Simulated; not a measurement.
With plane-wave PAW r²SCAN, SiRu in the CsCl type structure (Pm-3m) relaxes to a = 2.913 Å. Against the elements it lies at -0.65 eV/atom, with no fitted shifts.

Electronic character: metallic (no gap). Gap from r²SCAN with spin–orbit coupling: none (metallic).

The bulk modulus is 280 GPa. Bader charges are Si +0.78, Ru -0.78 e.

The workflow started from a Materials Project entry (that database holds measured and hypothetical structures alike); the Crystallography Open Database copy checked does not list it. Whether it is the stable phase at ambient conditions was not checked. The cell was relaxed with r²SCAN under the symmetry of its start; its stability against distortions is not shown here. The run is not spin-polarised. The references are the lowest solids computed at this level, not always the standard phases. Scalar-relativistic: spin–orbit coupling is off unless named, which matters more the heavier the elements.

Potentials: the later of the program's two PAW sets.
